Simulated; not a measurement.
Consider the following.

Ga2NiO4:
```cif
data_Ga4Ni2O8
_chemical_formula_sum 'Ga4 Ni2 O8'
_space_group_name_H-M_alt 'P 1'
_space_group_IT_number 1
_cell_length_a 5.83876
_cell_length_b 5.83876
_cell_length_c 5.83876
_cell_angle_alpha 120.637
_cell_angle_beta 119.238
_cell_angle_gamma 90.113
loop_
_space_group_symop_operation_xyz
  'x, y, z'
loop_
_atom_site_label
_atom_site_type_symbol
_atom_site_fract_x
_atom_site_fract_y
_atom_site_fract_z
_atom_site_occupancy
Ga1 Ga 0.61745 0.86745 0.75000 1
Ga2 Ga 0.38255 0.13255 0.25000 1
Ga3 Ga 0.00000 0.50000 0.50000 1
Ga4 Ga 0.50000 0.50000 0.00000 1
Ni1 Ni 0.00000 0.50000 0.00000 1
Ni2 Ni 0.00000 0.00000 0.50000 1
O1 O 0.76990 0.26287 0.50703 1
O2 O 0.23010 0.73713 0.49297 1
O3 O 0.25584 0.26287 0.99297 1
O4 O 0.74416 0.73713 0.00703 1
O5 O 0.24912 0.73427 0.98516 1
O6 O 0.75088 0.26573 0.01484 1
O7 O 0.24912 0.26396 0.51484 1
O8 O 0.75088 0.73604 0.48516 1
```
The run is spin-polarised.

This is the r²SCAN-relaxed structure.

### Question
All from r²SCAN in a plane-wave PAW code, unless another level is named. Give the magnetic order.

### Answer
ferromagnetic.

Space group Imma. The workflow started from a Materials Project entry (that database holds measured and hypothetical structures alike); the Crystallography Open Database copy checked does not list it. With Ga and Ni taken as one species the cell has the higher symmetry Fd-3m, so it may be an ordered model of a mixed-site phase. Whether it is the stable phase at ambient conditions was not checked. The r²SCAN relaxation kept the symmetry of its start; whether a distortion lowers the energy is not shown. Spin order of the final state: ferromagnetic, chosen from 2 collinear starts compared on coarse meshes (ties went to the first, and starts can fall back to one state), not a proven ground state. Other orbital occupations within this spin state were not tried. No Hubbard U is applied.

Potentials: the earlier of the program's two PAW sets. The files were generated under PBE; for other functionals the program regenerates the frozen cores, and for LDA and PBEsol the local potential too.
